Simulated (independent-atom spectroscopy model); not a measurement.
Model calculation of the specular X-ray reflectivity by Parratt recursion with Névot-Croce roughness and Henke factors; no beam divergence or background; θ is the grazing angle of incidence, not 2θ. Photon energy 10000 eV (λ = 1.2398 Å).

Problem. A film of IrO₂ lies on InP (density 4.81 g/cm³, roughness 0.99 nm). What thickness, density and surface roughness give this curve?

| θ (°) | log₁₀ R |
| --- | --- |
| 0.1 | -0.02 |
| 0.15 | -0.03 |
| 0.2 | -0.04 |
| 0.25 | -0.06 |
| 0.3 | -0.13 |
| 0.35 | -0.31 |
| 0.4 | -0.79 |
| 0.45 | -1.77 |
| 0.5 | -2.00 |
| 0.55 | -1.80 |
| 0.6 | -1.95 |
| 0.65 | -2.36 |
| 0.7 | -3.02 |
| 0.75 | -3.26 |
| 0.8 | -3.04 |
| 0.85 | -3.04 |
| 0.9 | -3.26 |
| 0.95 | -3.66 |
| 1 | -4.17 |
| 1.05 | -4.30 |
| 1.1 | -4.19 |
| 1.15 | -4.22 |
| 1.2 | -4.43 |
| 1.25 | -4.78 |
| 1.3 | -5.19 |
| 1.35 | -5.38 |
| 1.4 | -5.38 |
| 1.45 | -5.44 |
| 1.5 | -5.63 |
| 1.55 | -5.94 |
| 1.6 | -6.29 |
| 1.65 | -6.53 |
| 1.7 | -6.63 |
| 1.75 | -6.74 |
| 1.8 | -6.93 |
| 1.85 | -7.20 |
| 1.9 | -7.51 |
| 1.95 | -7.78 |
| 2 | -7.97 |
| 2.05 | -8.13 |

Solution. The curve was made with thickness 11.1 nm, density 11.35 g/cm³ and roughness 0.83 nm. In a fit the fringe spacing fixes the thickness, the fringe contrast, and the critical angle where the film's is the higher one, the density, and the decay at high angle the roughness. Three successive clear minima on this grid, from 0.5° to 1.05°, give λ/(2Δsin θ) ≈ 13 nm without a refraction correction.
